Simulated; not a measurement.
Data:

CoPtW:
```cif
data_CoPtW
_chemical_formula_sum 'Co1 Pt1 W1'
_space_group_name_H-M_alt 'P 1'
_space_group_IT_number 1
_cell_length_a 2.74011
_cell_length_b 2.74011
_cell_length_c 6.54818
_cell_angle_alpha 90.000
_cell_angle_beta 90.000
_cell_angle_gamma 120.000
loop_
_space_group_symop_operation_xyz
  'x, y, z'
loop_
_atom_site_label
_atom_site_type_symbol
_atom_site_fract_x
_atom_site_fract_y
_atom_site_fract_z
_atom_site_occupancy
Co1 Co 0.00000 0.00000 0.99569 1
Pt1 Pt 0.33333 0.66667 0.32727 1
W1 W 0.66667 0.33333 0.67704 1
```
The run is spin-polarised, in the one order tried: ferromagnetic.

This is the r²SCAN-relaxed structure.

Problem. All from r²SCAN (plane waves, PAW), unless another level is named. Predict the Bader charges.

Solution. Co +0.06, Pt -0.52, W +0.46 e.

Space group P3m1. The start of the workflow was typed in or built on a structure type; neither database checked (COD, Materials Project) lists it. Its standing as an ambient phase is unchecked. Symmetry was held in the r²SCAN relaxation; its stability against distortions is not shown here. Magnetic state: ferromagnetic, the only order run, not a proven ground state. Other orbital occupations within this spin state were not tried. For itinerant 3d metals, meta-GGAs of the SCAN family and hybrids are commonly reported to give too large moments. Scalar-relativistic: spin–orbit coupling is off unless named, which matters more the heavier the elements.

Potentials: the earlier of the program's two PAW sets. The files were generated under PBE; for other functionals the program regenerates the frozen cores, and for LDA and PBEsol the local potential too.
